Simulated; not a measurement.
CF4 on the (110) surface of W, space group Im-3m (No. 229) (top face towards +c; held atoms: 1, 2, 3, 4), one molecule per 28.2 Å². Starting structure (upright, lowest atom F over a hollow W-W-W site; the molecule's atoms stand last):

```xyz
17
Lattice="5.4722 0.0000 0.0000 -1.8241 5.1592 0.0000 0.0000 0.0000 24.7211" Properties=species:S:1:pos:R:3 pbc="T T T"
W     0.9120    1.2898    8.0000
W     0.0000    3.8694    8.0000
W     3.6481    1.2898    8.0000
W     2.7361    3.8694    8.0000
W     1.8241    2.5796   10.1854
W     2.7361    0.0000   10.1854
W    -0.9120    2.5796   10.1854
W     0.0000    0.0000   10.1854
W     2.7361    3.8694   12.3702
W     3.6481    1.2898   12.3702
W     0.0000    3.8694   12.3702
W     0.9120    1.2898   12.3702
F     3.0668    1.2612   15.7478
C     4.0930    2.1861   15.7305
F     3.9521    3.0096   14.6302
F     4.0474    2.9460   16.8833
F     5.3053    1.5275   15.6607
```

The calculation used DFT PBE+D3(BJ), scalar-relativistic, plane waves, PAW. Plane waves to 420 eV, a k mesh through Γ of 4×4×1 on the computed 17-atom cell and Gaussian smearing (0.10 eV); no spin polarisation. A dipole correction removes the field between periodic images along c.

E_ads is per molecule, from the clean relaxed slab and the free relaxed molecule; negative means bound; no zero-point or thermal terms, forces under 0.04 eV/Å, and the free molecule is spin-polarised where open-shell. Heights count from the highest slab atom.

Q: How strongly does it adsorb?

A: -0.20 eV.

Q: Does the molecule survive, and how close does it come to the surface?

A: It stays whole. Its lowest atom lies 3.55 Å over the highest slab atom; shortest contacts F–W 3.55 Å.

Q: How do the dipole along +c and the top face's work function change?

A: The dipole changes by +0.033 e·Å a cell, the work function by -0.21 eV.

Each end is the local minimum that its start leads to.

Spin polarisation was left out, and a magnetic state may lie lower.

Wall times, where recorded: PBE+D3(BJ) cell relaxation, 1.4 s; PBE+D3(BJ) single point (3 runs, 5 to 17 atoms), 7.3 to 42 s each; PBE+D3(BJ) relaxation (4 runs, 5 to 17 atoms), 12 s to 16 min each. They ran on 4 threads of various Arm Neoverse and Intel Xeon processors. Launch command of the longest: `dft run input.yaml --threads 4 --pin off --max-ram 10240MiB --backend cpu --events-out ev --progress --plain --runs-dir out`. The times give a sense of scale, and aren't a controlled comparison. The hosts were shared, so the times are rough. The program was a development build.
